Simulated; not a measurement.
AgYS2, ordered on the rocksalt lattice (R-3m) with 4 atoms a cell at its r2SCAN geometry, run in a PAW code at 2 levels of theory. The cell comes from a prototype generator: it can be a known phase or a hypothetical one. No magnetic order is allowed.

The LDA input:
```yaml
crystal:
  lattice:
    - [2.0028867206, 1.1563671873, 6.1723535504]
    - [-2.0028867206, 1.1563671873, 6.1723535504]
    - [0.0, -2.3127343746, 6.1723535504]
  atoms:
    - { symbol: Ag, position: [1.0, 0.0, 0.0] }
    - { symbol: "Y", position: [0.5, 0.5, 0.5] }
    - { symbol: S, position: [0.2468695355, 0.2468695355, 0.2468695355] }
    - { symbol: S, position: [0.7531304645, 0.7531304645, 0.7531304645] }
kpoints:
  mp_grid: { grid: [8, 8, 8] }
  band_path:
    path:
      - [0.0, 0.0, 0.0]
      - [0.5, 0.5, 0.5]
      - [0.8099342593, 0.1900657407, 0.5]
      - [0.5, -0.1900657407, 0.1900657407]
      - [0.5, 0.0, 0.0]
      - [0.3450328704, -0.3450328704, 0.0]
      - [0.6549671296, 0.0, 0.3450328704]
      - [0.5, 0.0, 0.5]
      - [-0.036458, 0.192708, 0.192708]
      - [0.0, 0.5, 0.5]
      - [0.3, 0.0, 0.3]
    npoints: 1
hamiltonian:
  xc: lda
scf:
  occupations: { method: fixed }
  n_extra_bands: 5
output:
  forces: true
  stress: true
  eigenvalues: true
```

Main results, then, where recorded, the levels near the gap in eV from the Fermi energy (columns number the bands from 0), one row a point of the path (Γ, T, H₂, H₀, L, S₀, S₂, F, (-0.036, 0.193, 0.193), F, F–Γ (0.40)):
```
Crystal: 4 atoms, lattice volume = 85.774 Å³
Symmetry: 12 space group operations
Space group: R-3m (ITA 166)
```
```
Basis set: ecut = 420 eV, 1683 PW (Γ), FFT grids on a1−a3, a2−a3, a3
Bands: 26, of which v1, the nominal top of the filled ones, is band 21 counted from 1 (20 counted from 0)
k-points: 65 of 512
Free energy (F): -12947.949123 eV
Fermi energy:    8.951134 eV
--- Forces (eV/Å), atoms counted from 1 ---
  atom   1  Ag      0.00000      0.00000      0.00000
  atom   2  Y       0.00000      0.00000      0.00000
  atom   3  S       0.00000      0.00000      0.07974
  atom   4  S       0.00000      0.00000    -0.07974
--- Stress (GPa, compression-positive) ---
       -5.474387       0.000000       0.000000
        0.000000      -5.474387       0.000000
        0.000000       0.000000      -5.928646
  P = ⅓ Tr σ = -5.6258 GPa (-56.258 kbar)
```
```tsv
band_18	band_19	band_20	band_21	band_22	band_23
-0.944	-0.944	-0.712	2.170	2.718	2.718
-2.234	-0.002	-0.002	2.511	2.552	2.552
-2.065	-0.813	-0.394	2.852	3.067	3.706
-2.065	-0.813	-0.394	2.852	3.067	3.706
-2.127	-0.580	-0.411	1.978	4.049	4.162
-1.973	-0.869	-0.436	2.853	3.167	3.650
-1.973	-0.869	-0.436	2.853	3.167	3.650
-1.646	-1.064	-0.507	1.891	2.852	4.077
-2.034	-0.381	0.002	2.177	3.221	3.423
-1.646	-1.064	-0.507	1.891	2.852	4.077
-2.121	-0.451	-0.074	2.045	3.337	3.700
```

LDA gives an indirect gap of 1.89 eV, from k = (-0.036, 0.193, 0.193) to F; the least direct gap is 2.12 eV at F–Γ (0.40 of the way from F).

**Question.** Another run on the same cell gave
```
Basis set: ecut = 420 eV, 1683 PW (Γ), FFT grids on a1−a3, a2−a3, a3
Bands: 52, of which v1, the nominal top of the filled ones, is band 42 counted from 1 (41 counted from 0)
k-points: 65 of 512
Free energy (F): -13251.648358 eV
Fermi energy:    9.219396 eV
--- Forces (eV/Å), atoms counted from 1 ---
  atom   1  Ag      0.00000      0.00000      0.00000
  atom   2  Y       0.00000      0.00000      0.00000
  atom   3  S       0.00000      0.00000      0.00819
  atom   4  S       0.00000      0.00000    -0.00819
--- Stress (GPa, compression-positive) ---
        0.667426       0.000000       0.000000
        0.000000       0.667426       0.000000
        0.000000       0.000000       0.263493
  P = ⅓ Tr σ = 0.5328 GPa (5.328 kbar)
```
```tsv
band_36	band_37	band_38	band_39	band_40	band_41	band_42	band_43	band_44	band_45	band_46	band_47
-1.015	-1.015	-0.922	-0.922	-0.714	-0.714	2.396	2.396	2.836	2.836	2.843	2.843
-2.113	-2.113	-0.007	-0.007	-0.007	-0.007	2.640	2.640	2.683	2.683	2.710	2.710
-1.937	-1.937	-0.773	-0.773	-0.376	-0.376	2.983	2.983	3.242	3.242	3.823	3.823
-1.937	-1.937	-0.773	-0.773	-0.376	-0.376	2.983	2.983	3.242	3.242	3.823	3.823
-1.998	-1.998	-0.559	-0.559	-0.394	-0.394	2.105	2.105	4.236	4.236	4.278	4.278
-1.886	-1.886	-0.825	-0.825	-0.416	-0.416	2.996	2.996	3.339	3.339	3.757	3.757
-1.886	-1.886	-0.825	-0.825	-0.416	-0.416	2.996	2.996	3.339	3.339	3.757	3.757
-1.636	-1.636	-1.030	-1.030	-0.473	-0.473	2.017	2.017	3.081	3.081	4.236	4.236
-1.922	-1.922	-0.372	-0.372	0.004	0.004	2.310	2.310	3.386	3.386	3.541	3.541
-1.636	-1.636	-1.030	-1.030	-0.473	-0.473	2.017	2.017	3.081	3.081	4.236	4.236
-2.001	-2.001	-0.437	-0.437	-0.063	-0.063	2.176	2.176	3.504	3.504	3.819	3.819
```
Which level of theory and mesh gave it?

**Answer.** It is PBE+SOC, on 8×8×8; the blocks that differ from the first input, but for the band path:
```yaml
hamiltonian:
  xc: pbe
scf:
  occupations: { method: fixed }
  n_extra_bands: 10
magnetization:
  noncollinear: true
  spin_orbit: true
```
The PBE+SOC gap is indirect, 2.01 eV (k = (-0.036, 0.193, 0.193) to F), below the direct gap of 2.24 eV at F–Γ (0.40 of the way from F). With the atoms held, the mean pressure is +0.53 GPa (compression positive).

Totals of different functionals, or with and without spin-orbit coupling, can't be compared.

Only the levels marked +SOC include spin-orbit coupling.

Time and hardware: 5 timed runs behind this (inputs of 4 atoms) took 9.3 to 59 s of wall time each (median 44 s), on 2 threads of Arm Neoverse N1. For example: LDA single point, 9.3 s; PBE band structure, 12 s; r2SCAN relaxation, 44 s; PBE relaxation, 49 s. Launch command: `dft run input.yaml --threads 2 --pin off --max-ram 2211MiB --backend cpu --events-out ev --progress --plain --runs-dir out`. The times give a sense of scale, and aren't a controlled comparison. The hosts were shared, and the program was a development build.
